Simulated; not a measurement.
A run. Input:

Input:
```yaml
crystal:
  lattice:
    - [0.0, 2.7541121358, 2.7541121358]
    - [2.7541121358, 0.0, 2.7541121358]
    - [2.7541121358, 2.7541121358, 0.0]
  atoms:
    - { symbol: Mg, position: [0.5, 0.5, 0.5] }
    - { symbol: Se, position: [0.0, 0.0, 0.0] }
kpoints:
  mp_grid: { grid: [7, 7, 7] }
  band_path:
    path:
      - [[0.0, 0.0, 0.0], [0.5, 0.0, 0.5], [0.625, 0.25, 0.625]]  # Γ-X-U
      - [[0.375, 0.375, 0.75], [0.0, 0.0, 0.0], [0.5, 0.5, 0.5], [0.5, 0.25, 0.75], [0.5, 0.0, 0.5]]  # K-Γ-L-W-X
      - [VBM, CBM]
    npoints: 12
basis: { xc_grid: 2 }
hamiltonian:
  xc: pbe
  pseudopotentials: { kind: paw }
magnetization: { noncollinear: true, spin_orbit: true }
scf:
  n_extra_bands: 12
  convergence: { dr2_threshold: 0.0000000001 }
  occupations: { method: gaussian, width: 0.01 }
checkpoint: { write: soc.run }
output: { eigenvalues: true }
```

Output (shortened):

```
Pseudopotentials: kind: paw_fr
Pseudopotential: Mg, paw_fr, valence charge 10
Pseudopotential: Se, paw_fr, valence charge 16
Functional definition: PBE
non-collinear run that drives no moment, with spin-orbit …
Crystal: 2 atoms, lattice volume = 41.781 Å³
Basis set: ecut = 420 eV, 869 PW (Γ), exchange–correlation on 54×54×54 points (8 copies of the dense FFT grid, shifted against one another)
Bands: 38, of which v1, the nominal top of the filled ones, is band 26 counted from 1 (25 counted from 0)
Symmetry: 48 space group operations + 48 with time reversal
k-points: 20 of 343
Projection manifold: j_resolved (fully-relativistic pseudo-atomic orbitals)
Initial density: superposition of atomic densities (chi_scale 0.1, normalization cell, long waves kept (reshape's long-wave potential 0.00 eV rms))
Initial wavefunctions: pseudopotential atomic-orbital guess
Eigensolver: davidson
Functional: x = pbe(κ = 0.804, μ = 0.2195149727645171), c = pbe(β = 0.06672455060314922)
SCF iter   1: F=—  HF=-7395.717968 eV  |F-HF|=—  |Δ(HF+E_count)|=         —  Δρ=4.62e-2  dr2=5.29e-1  dr2_m=0.00e0 (ungated)  ethr=3.10e-3  |M|=0.00e0 ∫|m|=0.00e0 μB  |m|>n=0.0e0 m-floor=0.0e0 τ_xc=0.0e0  β_m=0.30  ⟨swp⟩=7.5  Hψ=2437  notcnv=0  defer=12
all-band conjugate gradients solve this SCF's bands
preconditioner: auto → none
SCF iter   2: F=—  HF=-7395.588058 eV  |F-HF|=—  |Δ(HF+E_count)|=   1.30e-1  Δρ=2.83e-2  dr2=1.83e-1  dr2_m=0.00e0 (ungated)  ethr=2.04e-3  |M|=0.00e0 ∫|m|=0.00e0 μB  |m|>n=0.0e0 m-floor=0.0e0 τ_xc=0.0e0  β_m=0.49  ⟨swp⟩=2.0  Hψ=526  notcnv=0  defer=108
SCF iter   3: F=—  HF=-7395.562485 eV  |F-HF|=—  |Δ(HF+E_count)|=   2.56e-2  Δρ=6.23e-3  dr2=9.28e-3  dr2_m=0.00e0 (ungated)  ethr=7.04e-4  |M|=0.00e0 ∫|m|=0.00e0 μB  |m|>n=0.0e0 m-floor=0.0e0 τ_xc=0.0e0  β_m=0.59  ⟨swp⟩=2.5  Hψ=550  notcnv=0  defer=108
SCF iter   4: F=—  HF=-7395.565859 eV  |F-HF|=—  |Δ(HF+E_count)|=   3.37e-3  Δρ=6.23e-4  dr2=1.41e-4  dr2_m=0.00e0 (ungated)  ethr=3.57e-5  |M|=0.00e0 ∫|m|=0.00e0 μB  |m|>n=0.0e0 m-floor=0.0e0 τ_xc=0.0e0  β_m=0.63  ⟨swp⟩=2.5  Hψ=526  notcnv=0  defer=108
SCF iter   5: F=—  HF=-7395.565941 eV  |F-HF|=—  |Δ(HF+E_count)|=   8.15e-5  Δρ=1.56e-4  dr2=4.66e-6  dr2_m=0.00e0 (ungated)  ethr=5.41e-7  |M|=0.00e0 ∫|m|=0.00e0 μB  |m|>n=0.0e0 m-floor=0.0e0 τ_xc=0.0e0  β_m=0.75  ⟨swp⟩=2.0  Hψ=652  notcnv=0  defer=108
SCF iter   6: F=—  HF=-7395.565943 eV  |F-HF|=—  |Δ(HF+E_count)|=   2.23e-6  Δρ=1.92e-5  dr2=8.41e-8  dr2_m=0.00e0 (ungated)  ethr=1.79e-8  |M|=0.00e0 ∫|m|=0.00e0 μB  |m|>n=0.0e0 m-floor=0.0e0 τ_xc=0.0e0  β_m=0.77  ⟨swp⟩=2.0  Hψ=406  notcnv=0  defer=108
SCF iter   7: F=—  HF=-7395.565943 eV  |F-HF|=—  |Δ(HF+E_count)|=   3.93e-7  Δρ=1.88e-6  dr2=1.05e-9  dr2_m=0.00e0 (ungated)  ethr=3.23e-10  |M|=0.00e0 ∫|m|=0.00e0 μB  |m|>n=0.0e0 m-floor=0.0e0 τ_xc=0.0e0  β_m=0.88  ⟨swp⟩=2.0  Hψ=624  notcnv=0  defer=108
SCF iter   8: F=-7395.565943 eV  HF=-7395.565943 eV  |F-HF|=9.09e-13  |Δ(HF+E_count)|=   1.72e-9  Δρ=1.04e-7  dr2=2.78e-12  dr2_m=0.00e0 (ungated)  ethr=1.00e-12  |M|=0.00e0 ∫|m|=0.00e0 μB  |m|>n=0.0e0 m-floor=0.0e0 τ_xc=0.0e0  ⟨swp⟩=8.6  Hψ=1351  notcnv=0
SCF 1 converged in 8 iterations: F = -7395.565943 eV  dr2 = 2.78e-12
NSCF: frozen V_eff on 16 k-points
NSCF: frozen V_eff on 16 k-points
NSCF: frozen V_eff on 16 k-points
NSCF: frozen V_eff on 8 k-points
NSCF: frozen V_eff on 5 k-points
NSCF: frozen V_eff on 5 k-points
NSCF: frozen V_eff on 5 k-points
NSCF: frozen V_eff on 5 k-points
NSCF: frozen V_eff on 3 k-points
NSCF: frozen V_eff on 87 k-points
SCF converged after 8 iterations
Magnetization: |M| = 0.0000 μB,  M = (+0.0000, +0.0000, +0.0000) μB
Absolute magnetization: 0.0000 μB (∫|m|)
  site 0: m = (+0.0000, +0.0000, +0.0000) μB, |m| = 0.0000 μB  (R = 1.14 Å)
  site 1: m = (+0.0000, +0.0000, +0.0000) μB, |m| = 0.0000 μB  (R = 1.14 Å)
Free energy (F): -7395.565943 eV
Harris-Foulkes:  -7395.565943 eV  (|F-HF|=9.09e-13)
Internal energy: -7395.565943 eV  (E = F + TS)
E sigma→0 (E₀):  -7395.565943 eV
Fermi energy:    8.424968 eV
--- Per-component energies (eV) ---
  E_band       = -710.229840
  E_kinetic    = 196.397748
  E_local      = -3866.969592  (includes V_loc(G=0)·N_el)
  E_nonlocal   = -501.211137
  E_hartree    = 1704.042775
  E_xc         = -134.495235
  E_vxc        = -137.344175  (∫ρ·V_xc dr)
  E_paw        = -2204.054103  (= ΣΔE_a)
  E_vpaw       = 190.812363  (= ΣTr[D̂ρ^β])
  E_aug_tail   = -0.000582  (compensation charges beyond the density's cutoff)
  E_ewald      = -2589.275816
  E_smearing   =  0.000000  (= −TS)
  E_closure    = 0.000000  (closes the sum)
  Σ components = -7395.565943   (vs F -7395.565943, Δ=0.00e0)
  [band-id]    e_kinetic+e_local+e_nonlocal+2·e_hartree+e_vxc+e_vpaw+e_augmentation_tail = -710.229826   (vs E_band -710.229840, Δ=1.41e-5)
--- Band table (eV; the first three rows and the last of 20) ---
  k-point 0: bands = ["-68.0310", "-68.0310", "-39.3225", "-39.3225", "-39.3225", "-39.3225", "-38.4304", "-38.4304", "-38.4304", "-38.4304", "-38.4269", "-38.4269", "-34.9764", "-34.9764", "-34.6879", "-34.6879", "-34.6879", "-34.6879", "-5.4059", "-5.4059", "7.0841", "7.0841", "7.5035", "7.5035", "7.5035", "7.5035", "9.7691", "9.7691", "14.7954", "14.7954", "14.7954", "14.7954", "14.8063", "14.8063", "17.3002", "17.3002", "17.3002", "17.3002"]
  k-point 1: bands = ["-68.0310", "-68.0310", "-39.3225", "-39.3225", "-39.3224", "-39.3224", "-38.4304", "-38.4304", "-38.4303", "-38.4303", "-38.4268", "-38.4268", "-34.9766", "-34.9766", "-34.6883", "-34.6883", "-34.6879", "-34.6879", "-5.2425", "-5.2425", "5.8969", "5.8969", "7.1247", "7.1247", "7.3803", "7.3803", "10.9098", "10.9098", "14.4417", "14.4417", "15.0046", "15.0046", "15.0051", "15.0051", "16.2049", "16.2049", "16.2186", "16.2186"]
  k-point 2: bands = ["-68.0310", "-68.0310", "-39.3225", "-39.3225", "-39.3223", "-39.3223", "-38.4305", "-38.4305", "-38.4303", "-38.4303", "-38.4267", "-38.4267", "-34.9770", "-34.9770", "-34.6891", "-34.6891", "-34.6880", "-34.6880", "-4.8261", "-4.8261", "3.9900", "3.9900", "6.8770", "6.8770", "7.1370", "7.1370", "11.3851", "11.3851", "14.1652", "14.1652", "14.1715", "14.1715", "15.3248", "15.3248", "17.1253", "17.1253", "17.3603", "17.3603"]
  k-point 19: bands = ["-68.0309", "-68.0309", "-39.3223", "-39.3223", "-39.3222", "-39.3222", "-38.4303", "-38.4303", "-38.4302", "-38.4302", "-38.4265", "-38.4265", "-34.9779", "-34.9779", "-34.6898", "-34.6898", "-34.6891", "-34.6891", "-4.0545", "-4.0545", "3.9556", "3.9556", "4.1108", "4.1108", "5.4721", "5.4721", "11.4404", "11.4404", "14.0237", "14.0237", "15.0505", "15.0505", "15.7014", "15.7014", "18.8728", "18.8728", "20.0179", "20.0179"]
  band table: 38 of 38 bands, residual norms ≤ 1.0e-3 eV
```

Cost: roughly 29 core-seconds on shared cores.

Space group Fm-3m (rock salt). The PBE relaxation kept the symmetry of its start. The volume moved by -28 % from the start of the relaxation.

Potentials: the later of the program's two PAW sets.

The program is a plane-wave DFT code.
